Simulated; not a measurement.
According to DFT-PBEsol with PAW potentials, Sc in the dhcp (α-La type) structure (P6_3/mmc) relaxes to a = 3.242 Å, c = 10.361 Å. Sc on 2a has 12 nearest neighbours from 3.20 Å (cuboctahedral); Sc on 2c has 12 nearest neighbours from 3.20 Å (anticuboctahedral).

Electronic character: metallic (no gap).

The bulk modulus is 54.7 GPa. The relaxed-ion elastic constants in GPa are C11 = 93.1, C12 = 40.3, C13 = 31.4, C33 = 104, C44 = 26.5. The elastic constants imply a Debye temperature near 345 K. The highest mode at Γ lies at 215 cm⁻¹.

The start of the workflow was typed in or built on a structure type. Its sites differ from those of the usual phase in this space group: another stacking or structure type. Symmetry was held in the PBEsol relaxation; of distortions, only those at the zone centre were tested. No spin polarisation was allowed. As this level gives no gap, shear constants depend on the k-mesh and smearing (Fermi–Dirac, 0.1 eV here). As this level gives no gap, phonon frequencies hold no LO–TO term and depend on the k-mesh and smearing (Fermi–Dirac, 0.1 eV here). Axis ratios of metals converge slowly with the k-mesh, so a and c are less sure than the volume.

Potentials: the earlier of the program's two PAW sets. The files were generated under PBE; for other functionals the program regenerates the frozen cores, and for LDA and PBEsol the local potential too.
